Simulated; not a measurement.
Hg:
```xyz
1
Lattice="-1.8467 1.8467 1.8500 1.8467 -1.8467 1.8500 1.8467 1.8467 -1.8500" Properties=species:S:1:pos:R:3 pbc="T T T"
Hg     0.0000     0.0000     1.8500
```

Relaxed with plane-wave PAW PBE+D3(BJ). Indices refer to the conventional cell of Im-3m, a = 3.6956 Å, b = 3.6956 Å, c = 3.6956 Å, α = 90.00°, β = 90.00°, γ = 90.00°.

Question: Simulate the powder diffraction pattern (Mo Kα, λ = 0.71073 Å; lines above 1 %) up to 2θ = 45°.

Answer: Simulated powder pattern, Mo Kα, λ = 0.71073 Å (kinematic, ideal powder, no thermal factors, no anomalous dispersion; the 30 strongest lines at most, above 1 %, up to 2θ = 45°):

| 2θ (°) | d (Å) | I/Imax (%) | hkl |
|---|---|---|---|
| 15.63 | 2.613 | 100 | (110) |
| 22.18 | 1.848 | 20 | (200) |
| 27.25 | 1.509 | 45 | (211) |
| 31.56 | 1.307 | 14 | (220) |
| 35.41 | 1.169 | 20 | (310) |
| 38.91 | 1.067 | 5.0 | (222) |
| 42.18 | 0.988 | 23 | (321) |

The workflow started from a Materials Project entry (that database holds measured and hypothetical structures alike); the Crystallography Open Database copy checked does not list it. It is not the usual solid phase (space group No. 166). Symmetry was held in the PBE+D3(BJ) relaxation; whether a distortion lowers the energy is not shown. The substance is a gas or liquid at ambient conditions. The pairwise dispersion correction was not fitted to metals. Point labels and valley counts follow the cell and symmetry of the run, lower than the named group. Scalar-relativistic: spin–orbit coupling is off unless named, which matters more the heavier the elements.

Potentials: the later of the program's two PAW sets.
